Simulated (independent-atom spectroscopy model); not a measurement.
**Simulated characterisation of BaBrF**

Density 5.189 g/cm³ (from a cell in the Crystallography Open Database); formula mass 236 g/mol; mass fractions Ba 58.1 %, Br 33.8 %, F 8.0 %.

**Photon attenuation.** Calculated by the mixture rule from the Elam, Ravel and Sieber tables (narrow beam).

```csv
hν (keV),μ/ρ (cm²/g),half-value layer (mm),photo (%),coherent (%),incoherent (%)
10,125.4,0.0107,98.1,1.9,0.1
17.48,50.03,0.0267,97.3,2.5,0.2
40,16.98,0.0787,97.0,2.3,0.7
79.8,2.740,0.487,91.1,4.7,4.2
100,1.520,0.879,86.8,5.7,7.5
101,1.482,0.901,86.6,5.7,7.7
122.1,0.9188,1.45,81.4,6.6,12.0
200,0.3068,4.35,59.5,8.1,32.4
300,0.1582,8.44,37.1,7.3,55.6
462,0.09891,13.5,18.9,5.1,76.0
```

**Electron-excited X-ray lines.** Simulated for a thin foil from relativistic binary-encounter-Bethe cross sections with tabulated yields, Coster-Kronig feeding and branching; no absorption or detector response. Only a fixed set of main lines is modelled (Kα, Kβ; from Sc Lℓ, Lη, Lα, Lβ1-4,6,15, Lγ1-3; from Gd Mα and Mβ, which are rough), and Siegbahn partners within 80 eV are merged at their weighted mean. Lines under 0.5 % are left out.

Conditions: 60 keV beam, spectrum up to 10 keV.

Peaks as energy (keV) (assignment, relative intensity): 0.677 (F Kα1,2, 59.3), 1.293 (Br Lℓ, 4.3), 1.339 (Br Lη, 1.6), 1.481 (Br Lα1,2, 100.0), 1.523 (Br Lβ6, 0.50), 1.526 (Br Lβ1, 42.9), 1.598 (Br Lβ3,4, 5.8), 3.954 (Ba Lℓ, 3.0), 4.331 (Ba Lη, 0.93), 4.465 (Ba Lα1,2, 76.6), 4.827 (Ba Lβ1, 33.6), 4.897 (Ba Lβ3,4, 13.1), 4.994 (Ba Lβ6, 0.66), 5.157 (Ba Lβ2,15, 12.1), 5.531 (Ba Lγ1, 5.4), 5.804 (Ba Lγ2,3, 3.0).

**Electron mean free paths.** Calculated: TPP-2M for λ, Dirac partial waves of free atoms for elastic scattering, and the effective attenuation length L = λ(1 − 0.738 ω), ω being the single-scattering albedo. The TPP-2M gap parameter is set to 0, which shortens the paths if the solid is an insulator. Both formulas are extrapolated above 2 keV.

TPP-2M valence count per formula unit: 16; free-electron plasmon energy 17.1 eV.

| energy (eV) | inelastic λ (nm) | elastic (nm) | transport (nm) | albedo | attenuation length (nm) |
| --- | --- | --- | --- | --- | --- |
| 100 | 0.520 | 0.369 | 1.35 | 0.278 | 0.413 |
| 200 | 0.713 | 0.524 | 1.72 | 0.294 | 0.559 |
| 1280 | 2.58 | 1.33 | 9.33 | 0.217 | 2.17 |
| 2000 | 3.67 | 1.72 | 16.5 | 0.182 | 3.18 |
| 3000 | 5.10 | 2.19 | 28.7 | 0.151 | 4.53 |
| 5000 | 7.76 | 3.01 | 59.7 | 0.115 | 7.10 |
| 6090 | 9.16 | 3.43 | 80.3 | 0.102 | 8.46 |
| 8000 | 11.5 | 4.10 | 121 | 0.087 | 10.8 |
